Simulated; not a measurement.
A run. Input:

Input:
```yaml
crystal:
  lattice:
    - [1.5774399916, -6.7434024498, 0.0]
    - [1.5774399916, 6.7434024498, 0.0]
    - [0.0, 0.0, 3.1445618137]
  atoms:
    - { symbol: Si, position: [0.7030580333, 0.2969419667, 0.75] }
    - { symbol: Si, position: [0.2969419667, 0.7030580333, 0.25] }
    - { symbol: B, position: [0.4676597877, 0.5323402123, 0.25] }
    - { symbol: B, position: [0.5323402123, 0.4676597877, 0.75] }
    - { symbol: W, position: [0.1025713095, 0.8974286905, 0.25] }
    - { symbol: W, position: [0.8974286905, 0.1025713095, 0.75] }
kpoints:
  mp_grid: { grid: [13, 13, 13] }
basis: { xc_grid: 2 }
hamiltonian:
  xc: pbe
  pseudopotentials: { paw: { folder: ./paw }, kind: paw }
scf:
  occupations: { method: gaussian, width: 0.05 }
relax:
  f_tol: 0.01
  max_steps: 60
  cell: { stress_tol: 0.03 }
output: { eigenvalues: true }
```

Output (shortened):

```
basis.fft_grid_basis auto: the FFT boxes are laid along the combinations [[1, 1, 0], [0, 1, 0], [0, 0, 1]] of the cell's own vectors, 3.155, 6.925 and 3.145 Å …
Pseudopotential: Si, paw, valence charge 4
Pseudopotential: B, paw, valence charge 3
Pseudopotential: W, paw, valence charge 14
Functional definition: PBE
Crystal: 6 atoms, lattice volume = 66.899 Å³
Basis set: ecut = 420 eV, 1333 PW (Γ), FFT grids on a1+a2, a2, a3, exchange–correlation on 48×96×48 points (8 copies of the dense FFT grid, shifted against one another)
Bands: 27, of which v1, the nominal top of the filled ones, is band 21 counted from 1 (20 counted from 0)
Symmetry: 8 space group operations
Space group: Cmcm (ITA 63), of the structure as read, at distance tolerance 4.1e-5 Å
k-points: 343 of 2197
SCF 1 converged in 7 iterations: F = -22356.023233 eV  dr2 = 8.62e-8
relax step   1: F+E_penalty+E_count = -22356.02323303 eV  Δ(F+E_penalty+E_count) = +0.000e0 eV  max|allowed force component| = 3.063e-2 eV/Å  Δτ_max = 0.0000 Å  P = +0.086 GPa  Ω = 66.899 Å³  (7 SCF iters, dr2 threshold 1.00e-7 eV, accepted)
Crystal: 6 atoms, lattice volume = 66.957 Å³
SCF 2 converged in 6 iterations: F = -22356.023449 eV  dr2 = 4.44e-11
relax step   2: F+E_penalty+E_count = -22356.02344902 eV  Δ(F+E_penalty+E_count) = -2.160e-4 eV  max|allowed force component| = 1.442e-2 eV/Å  Δτ_max = 0.0030 Å  P = -0.121 GPa  Ω = 66.957 Å³  energy of the carried Pulay correction = -3.146e-5 eV  (6 SCF …
Crystal: 6 atoms, lattice volume = 66.929 Å³
SCF 3 converged in 6 iterations: F = -22356.023599 eV  dr2 = 6.38e-12
relax step   3: F+E_penalty+E_count = -22356.02359925 eV  Δ(F+E_penalty+E_count) = -1.502e-4 eV  max|allowed force component| = 1.193e-2 eV/Å  Δτ_max = 0.0007 Å  P = -0.009 GPa  Ω = 66.929 Å³  energy of the carried Pulay correction = -1.625e-5 eV  (6 SCF …
Crystal: 6 atoms, lattice volume = 66.927 Å³
SCF 4 converged in 6 iterations: F = -22356.023607 eV  dr2 = 4.47e-13
relax step   4: F+E_penalty+E_count = -22356.02360729 eV  Δ(F+E_penalty+E_count) = -8.041e-6 eV  max|allowed force component| = 6.616e-3 eV/Å  Δτ_max = 0.0004 Å  P = +0.004 GPa  Ω = 66.927 Å³  energy of the carried Pulay correction = -1.528e-5 eV  (6 SCF …
Crystal: 6 atoms, lattice volume = 66.927 Å³
SCF 5 converged in 8 iterations: F = -22356.023618 eV  dr2 = 3.31e-16
relax step   5: F+E_penalty+E_count = -22356.02361837 eV  Δ(F+E_penalty+E_count) = -1.108e-5 eV  max|allowed force component| = 6.620e-3 eV/Å  Δτ_max = 0.0000 Å  P = +0.004 GPa  Ω = 66.927 Å³  stress off target by 8.54e-3 GPa  SCF on the basis re-selected at …
SCF converged after 8 iterations
Stability not checked: this state was not tested for a lower state beside it, because too few of the mixer's solves of this state at the end of the SCF gave a …
Free energy (F): -22356.023618 eV
Harris-Foulkes:  -22356.023618 eV  (|F-HF|=3.64e-12)
Internal energy: -22356.020536 eV  (E = F + TS)
E sigma→0 (E₀):  -22356.022077 eV
Entropy (-TS):   -0.003082 eV (-0.514 meV/atom)
Fermi energy:    18.470667 eV
--- Per-component energies (eV) ---
  E_band       = -146.943892
  E_kinetic    = 1037.408592
  E_local      = -1697.758386  (includes V_loc(G=0)·N_el)
  E_nonlocal   = 7.986949
  E_hartree    = 740.514763
  E_xc         = -719.648868
  E_vxc        = -643.413106  (∫ρ·V_xc dr)
  E_paw        = -18334.776827  (= ΣΔE_a)
  E_vpaw       = -332.197831  (= ΣTr[D̂ρ^β])
  E_aug_tail   = 0.000365  (compensation charges beyond the density's cutoff)
  E_ewald      = -3389.747123
  E_smearing   = -0.003082  (= −TS)
  E_closure    = 0.000000  (closes the sum)
  Σ components = -22356.023618   (vs F -22356.023618, Δ=0.00e0)
--- Forces (eV/Å), atoms counted from 1 ---
  atom   1  Si     0.00000000     0.00661961     0.00000000
  atom   2  Si     0.00000000    -0.00661961     0.00000000
  atom   3  B      0.00000000     0.00046563     0.00000000
  atom   4  B      0.00000000    -0.00046563     0.00000000
  atom   5  W      0.00000000    -0.00024293     0.00000000
  atom   6  W      0.00000000     0.00024293     0.00000000
  max |Σ_I F_I| component: 1.39e-17 eV/Å
--- Stress (GPa, compression-positive) ---
        0.008544       0.000000       0.000000
        0.000000       0.002012       0.000000
        0.000000       0.000000       0.002899
  P = ⅓ Tr σ = 0.0045 GPa (0.045 kbar)
--- Band table (eV; the first three rows and the last of 343) ---
  k-point 0: bands = ["-56.1488", "-56.1398", "-20.5439", "-20.4409", "-20.4149", "-20.3557", "-20.3110", "-20.2688", "3.3873", "6.3394", "7.0019", "12.2400", "13.2919", "13.5874", "13.8687", "14.0701", "14.7749", "15.6810", "16.1233", "18.3107", "18.6066", …
  k-point 1: bands = ["-56.1481", "-56.1393", "-20.5402", "-20.4390", "-20.4138", "-20.3622", "-20.3206", "-20.2845", "3.4848", "6.3945", "7.1116", "12.2990", "12.6309", "13.8162", "13.8936", "14.1104", "14.8426", "15.6798", "15.9054", "18.1295", "18.2674", …
  k-point 2: bands = ["-56.1460", "-56.1381", "-20.5301", "-20.4336", "-20.4106", "-20.3912", "-20.3363", "-20.3271", "3.7729", "6.5587", "7.4313", "11.6983", "12.4608", "13.2738", "13.9548", "14.1822", "14.9496", "15.6206", "15.9977", "17.6316", "17.7132", …
  k-point 342: bands = ["-56.1347", "-56.1337", "-20.5782", "-20.5764", "-20.4068", "-20.4028", "-20.3996", "-20.3889", "6.9714", "7.1518", "8.0383", "8.2540", "12.1562", "12.9219", "12.9540", "13.4126", "14.2070", "14.4064", "16.7491", "17.0076", "17.3103", …
--- Relaxed structure (4 steps of the walk, 4 accepted, 1 SCFs on fresh bases) ---
  F+E_penalty+E_count = -22356.02361837 eV   max|allowed force component| = 6.620e-3 eV/Å   (the final SCF, on the basis selected at the relaxed cell)
  cell:  # Å, volume = 66.9274 Å³
    - [1.580392300686264, -6.738950582333247, 5.429422763161216e-19]
    - [1.580392300686264, 6.738950582333247, -5.42942276316121e-19]
    - [0.0, -2.531831018327648e-19, 3.142076852973881]
  atoms:
    - { symbol: Si, position: [0.7029323926122927, 0.2970676073877072, 0.75] }
    - { symbol: Si, position: [0.2970676073877072, 0.7029323926122927, 0.24999999999999997] }
    - { symbol: B, position: [0.46765639154828403, 0.5323436084517159, 0.24999999999999997] }
    - { symbol: B, position: [0.5323436084517159, 0.46765639154828403, 0.75] }
    - { symbol: W, position: [0.10239742716921951, 0.8976025728307804, 0.24999999999999997] }
    - { symbol: W, position: [0.8976025728307804, 0.10239742716921951, 0.75] }
```

Cost: very roughly 2.4 core-minutes on shared cores.

The start of the workflow was typed in or built on a structure type; neither database checked (COD, Materials Project) lists it. Its standing as an ambient phase is unchecked. Symmetry was held in the PBE relaxation; whether a distortion lowers the energy is not shown. No spin polarisation was allowed. Spin–orbit coupling is left out wherever it is not named.

Potentials: the earlier of the program's two PAW sets.

The program is a plane-wave DFT code.
